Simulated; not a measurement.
# A C vacancy next to O started on a C site in diamond, 63 atoms, charge −1

Computed with DFT, PBEsol, PAW, plane waves.

Command:

```sh
dft run in.yaml --threads 4 --pin off --max-ram 61750MiB --runs-dir r --events-out ev --progress --plain --backend cuda --devices 0, --max-vram 37GiB
```

The input less its lattice and atoms (starting moments on atoms near the defect: 1 μB in all):

```yaml
crystal:
  symmetry: { detect: false }
kpoints:
  mp_grid: { grid: [1, 1, 1], shift: [0.25, 0.25, 0.25] }
hamiltonian:
  xc: pbesol
total_charge: -1
magnetization:
  spin_polarized: true
scf:
  occupations: { method: fermi_dirac, width: 0.01 }
relax:
  f_tol: 0.03
  max_steps: 80
  escape_saddle: false
  adjacent_minimum: "off"
output:
  forces: true
  eigenvalues: true
  populations: true
  charged_corrections: { epsilon: 5.7 }
```

Start:

```xyz
63
Lattice="7.1076 0.0000 0.0000 0.0000 7.1076 0.0000 0.0000 0.0000 7.1076" Properties=species:S:1:pos:R:3 pbc="T T T"
C     0.0465    7.0994    7.0830
C     0.0429    0.0015    3.5530
C     7.1042    3.5485    7.0751
C     0.0030    3.5536    3.5095
C     3.5410    7.0972    0.0279
C     3.5381    7.1057    3.5390
C     3.5477    3.5432    7.1061
C     0.9105    0.8773    0.8759
C     0.9137    0.9110    4.4277
C     0.8735    4.4432    0.8849
C     0.8886    4.4326    4.4375
C     4.4364    0.8689    0.8764
C     4.4687    0.9043    4.4514
C     4.4447    4.4604    0.8997
C     1.8027    1.7777    0.0341
C     1.7994    1.7651    3.5826
C     1.7607    5.3275    7.1035
C     1.7777    5.3235    3.5676
C     5.3151    1.7872    0.0069
C     5.3470    1.7988    3.5299
C     5.3260    5.3192    0.0246
C     5.3413    5.3232    3.5455
C     2.6284    2.6802    0.9235
C     2.6999    2.6959    4.4328
C     2.7022    6.2176    0.9212
C     2.6596    6.2339    4.4576
C     6.2233    2.6906    0.8944
C     6.2814    2.6616    4.4413
C     6.2453    6.2245    0.8802
C     6.1782    6.1673    4.4321
C     1.7571    0.0283    1.7910
C     1.7245    0.0200    5.3765
C     1.7593    3.5483    1.7702
C     1.7801    3.5232    5.3726
C     5.3163    7.0702    1.7771
C     5.3495    0.0209    5.3297
C     5.3386    3.5653    1.7815
C     5.2808    3.5830    5.3423
C     2.6825    0.8988    2.6560
C     2.7076    0.8973    6.1996
C     2.6693    4.4611    2.6806
C     2.6650    4.4395    6.2244
C     6.2012    0.8772    2.6367
C     6.2094    0.8956    6.1999
C     6.2145    4.4376    2.6703
C     6.1794    4.4468    6.2299
C     7.0828    1.7870    1.7528
C     7.1058    1.7417    5.3242
C     7.0915    5.3368    1.7788
C     7.0969    5.3368    5.3071
C     3.5450    1.7509    1.7759
C     3.5204    1.7444    5.3721
C     3.5849    5.3082    1.7651
C     3.5663    5.2957    5.2969
C     0.8643    2.6897    2.6830
C     0.9126    2.7017    6.2276
C     0.9007    6.2153    2.6465
C     0.8662    6.2586    6.2906
C     4.4330    2.6872    2.6831
C     4.4679    2.6530    6.1818
C     4.4497    6.2184    2.6742
C     4.4368    6.2329    6.2357
O     4.4336    4.4114    4.4489
```

Steps:

```
 step  energy less the first (eV)  largest force component (eV/Å)
start                       0.000                           3.793
    1                      -2.605                           2.240
    2                      -3.679                           1.776
    3                      -3.742                           1.909
    4                      -3.872                           0.578
    5                      -3.888                           0.193
    6                      -3.891                           0.035
    7                      -3.891                           0.011
```

A structure on the way, about -3.87 eV from the start:

```xyz
63
Lattice="7.1076 0.0000 0.0000 0.0000 7.1076 0.0000 0.0000 0.0000 7.1076" Properties=species:S:1:pos:R:3 pbc="T T T"
C     0.0040    0.0039    7.0989
C     0.0179    0.0185    3.5513
C     7.0998    3.5582    7.1028
C     7.0999    3.5665    3.5542
C     3.5567    7.0987    7.1022
C     3.5671    7.0986    3.5562
C     3.5457    3.5458    0.0210
C     0.8933    0.8925    0.8907
C     0.8917    0.8908    4.4359
C     0.8880    4.4418    0.8755
C     0.8922    4.4413    4.4415
C     4.4431    0.8857    0.8769
C     4.4407    0.8931    4.4421
C     4.4394    4.4406    0.9034
C     1.7765    1.7763    0.0009
C     1.7908    1.7899    3.5648
C     1.7756    5.3281    0.0011
C     1.7942    5.3097    3.5443
C     5.3258    1.7739    0.0035
C     5.3095    1.7955    3.5449
C     5.3322    5.3315    0.0108
C     5.4746    5.4754    3.4120
C     2.6639    2.6634    0.9031
C     2.6017    2.6026    4.5084
C     2.6739    6.2230    0.8873
C     2.6939    6.1847    4.4329
C     6.2233    2.6732    0.8870
C     6.1858    2.6941    4.4343
C     6.2265    6.2261    0.8842
C     6.2305    6.2315    4.4249
C     1.7865    0.0046    1.7794
C     1.7896    7.0934    5.3265
C     1.7829    3.5620    1.7834
C     1.7782    3.5457    5.3259
C     5.3309    0.0186    1.7585
C     5.3279    7.1060    5.3194
C     5.3168    3.5523    1.7907
C     5.2850    3.5663    5.3782
C     2.6765    0.8927    2.6745
C     2.6697    0.8766    6.2248
C     2.6127    4.4847    2.6059
C     2.6526    4.4320    6.2426
C     6.2275    0.8970    2.6660
C     6.2154    0.8922    6.2138
C     6.2290    4.4608    2.6539
C     6.2130    4.4489    6.2240
C     0.0044    1.7867    1.7787
C     7.0939    1.7891    5.3253
C     0.0197    5.3313    1.7574
C     7.1050    5.3284    5.3192
C     3.5625    1.7820    1.7849
C     3.5460    1.7806    5.3252
C     3.5515    5.3154    1.7913
C     3.5693    5.2811    5.3786
C     0.8929    2.6760    2.6738
C     0.8760    2.6699    6.2251
C     0.8964    6.2274    2.6661
C     0.8910    6.2169    6.2138
C     4.4860    2.6147    2.6070
C     4.4323    2.6519    6.2427
C     4.4606    6.2272    2.6563
C     4.4511    6.2132    6.2244
O     4.3423    4.3432    4.6653
```

End:

```
C O
1.0
     7.10761    0.00000    0.00000
     0.00000    7.10761    0.00000
     0.00000    0.00000    7.10761
C O
62 1
Direct
  0.00050 0.00048 0.99895
  0.00258 0.00256 0.49965
  0.99889 0.50044 0.99943
  0.99891 0.50172 0.50007
  0.50047 0.99887 0.99943
  0.50175 0.99889 0.50006
  0.49887 0.49886 0.00268
  0.12561 0.12558 0.12548
  0.12540 0.12537 0.62405
  0.12484 0.62493 0.12333
  0.12568 0.62481 0.62496
  0.62494 0.12482 0.12333
  0.62484 0.12566 0.62496
  0.62476 0.62473 0.12682
  0.24990 0.24988 0.00024
  0.25190 0.25188 0.50146
  0.24961 0.74953 0.00049
  0.25265 0.74700 0.49872
  0.74956 0.24960 0.00049
  0.74702 0.25262 0.49872
  0.75011 0.75008 0.00121
  0.77017 0.77014 0.48024
  0.37478 0.37475 0.12698
  0.36613 0.36611 0.63410
  0.37607 0.87561 0.12496
  0.37887 0.87037 0.62397
  0.87563 0.37605 0.12496
  0.87040 0.37885 0.62397
  0.87599 0.87597 0.12430
  0.87694 0.87692 0.62235
  0.25136 0.00059 0.25037
  0.25154 0.99826 0.74937
  0.25079 0.50116 0.25102
  0.25055 0.49881 0.74925
  0.75011 0.00269 0.24736
  0.74972 0.99963 0.74846
  0.74798 0.49976 0.25201
  0.74489 0.50024 0.75736
  0.37644 0.12561 0.37618
  0.37555 0.12335 0.87594
  0.36802 0.63080 0.36691
  0.37329 0.62365 0.87821
  0.87623 0.12624 0.37507
  0.87468 0.12534 0.87435
  0.87629 0.62769 0.37353
  0.87407 0.62593 0.87557
  0.00061 0.25134 0.25037
  0.99828 0.25152 0.74937
  0.00271 0.75008 0.24737
  0.99966 0.74969 0.74847
  0.50119 0.25076 0.25100
  0.49883 0.25052 0.74926
  0.49978 0.74796 0.25201
  0.50026 0.74488 0.75736
  0.12563 0.37642 0.37617
  0.12338 0.37552 0.87594
  0.12626 0.87620 0.37507
  0.12536 0.87466 0.87435
  0.63082 0.36799 0.36690
  0.62367 0.37328 0.87820
  0.62772 0.87628 0.37353
  0.62594 0.87403 0.87558
  0.61085 0.61083 0.65427
```

The run converged.

Time: 48 s of wall time on one NVIDIA H100 with 4 processor threads, on a host shared with other runs; peak host memory 1.2 GiB.

(1) How much energy did the relaxation gain, and which atom moved most?

Answers

(1) 3.89 eV in 7 steps, from a start with small random displacements; atom 22 (C) moved 0.24 Å, the median atom 0.04 Å (drift of the whole cell removed).
